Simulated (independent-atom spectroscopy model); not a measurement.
## NdAl₃Cu: calculated X-ray and electron spectroscopy data

Density 5.089 g/cm³ (from a DFT-relaxed cell); formula mass 289 g/mol; mass fractions Nd 50.0 %, Al 28.0 %, Cu 22.0 %.

**Electron-excited X-ray lines.** Line intensities are computed for a thin foil, without absorption or detector efficiency. Only a fixed set of main lines is modelled (Kα, Kβ; from Sc Lℓ, Lη, Lα, Lβ1-4,6,15, Lγ1-3; from Gd Mα and Mβ, which are rough), and Siegbahn partners within 80 eV are merged at their weighted mean. Lines under 0.5 % are left out.

Conditions: 120 keV beam, spectrum up to 20 keV.

| energy (keV) | assignment | relative intensity |
| --- | --- | --- |
| 0.811 | Cu Lℓ | 2.6 |
| 0.831 | Cu Lη | 0.60 |
| 0.930 | Cu Lα1,2 | 41.1 |
| 0.949 | Cu Lβ1 | 10.6 |
| 1.023 | Cu Lβ3,4 | 2.1 |
| 1.487 | Al Kα1,2 | 100.0 |
| 1.554 | Al Kβ1,3 | 1.3 |
| 4.633 | Nd Lℓ | 1.5 |
| 5.228 | Nd Lα1,2 | 36.6 |
| 5.722 | Nd Lβ1 | 16.0 |
| 5.723 | Nd Lβ4 | 2.4 |
| 5.829 | Nd Lβ3 | 3.6 |
| 6.090 | Nd Lβ2,15 | 6.0 |
| 6.604 | Nd Lγ1 | 2.7 |
| 6.894 | Nd Lγ2,3 | 1.4 |
| 8.041 | Cu Kα1,2 | 35.6 |
| 8.905 | Cu Kβ1,3 | 4.8 |

**Electron mean free paths.** Computed with TPP-2M (inelastic) and free-atom Dirac partial waves (elastic, transport); the effective attenuation length for overlayers is L = λ(1 − 0.738 ω) with albedo ω = λ/(λ + λ_tr). The TPP-2M gap parameter is set to 0, which shortens the paths if the solid is an insulator. Both formulas are extrapolated above 2 keV.

TPP-2M valence count per formula unit: 29; free-electron plasmon energy 20.6 eV.

```
energy (eV)  inelastic λ (nm)  elastic (nm)  transport (nm)  albedo  attenuation length (nm)
        300             0.853         0.535            1.99   0.300                    0.664
        621              1.40         0.807            4.04   0.257                     1.13
        700              1.52         0.866            4.59   0.249                     1.24
       1000              1.99          1.07            7.00   0.221                     1.66
       1200              2.29          1.20            8.83   0.206                     1.94
       2000              3.42          1.65            17.3   0.165                     3.00
       2130              3.59          1.72            18.9   0.160                     3.17
      10000              13.0          4.97             186   0.065                     12.3
```

**X-ray fluorescence.** Simulated primary fluorescence of a thick homogeneous sample (Sherman equation, xraylib cascade cross sections); no secondary enhancement or detector response. Only a fixed set of main lines is modelled (Kα, Kβ; from Sc Lℓ, Lη, Lα, Lβ1-4,6,15, Lγ1-3; from Gd Mα and Mβ, which are rough), and Siegbahn partners within 80 eV are merged at their weighted mean. Lines under 1 keV or 0.3 % are left out.

Conditions: 17.479 keV photons, incidence 45°, take-off 45° from the surface.

```csv
energy (keV),assignment,relative intensity,depth (μm)
4.633,Nd Lℓ,0.94,4.1
5.146,Nd Lη,0.48,5.2
5.228,"Nd Lα1,2",31.0,5.3
5.722,Nd Lβ1,22.3,6.5
5.723,Nd Lβ4,4.4,6.5
5.829,Nd Lβ3,6.8,6.8
5.893,Nd Lβ6,0.37,6.9
6.090,"Nd Lβ2,15",7.1,7.4
6.604,Nd Lγ1,2.8,4.8
6.894,"Nd Lγ2,3",1.6,4.2
8.041,"Cu Kα1,2",100.0,5.2
8.905,"Cu Kβ1,3",16.7,6.5
```

The depth is the 1/e sampling depth of each line in this geometry.
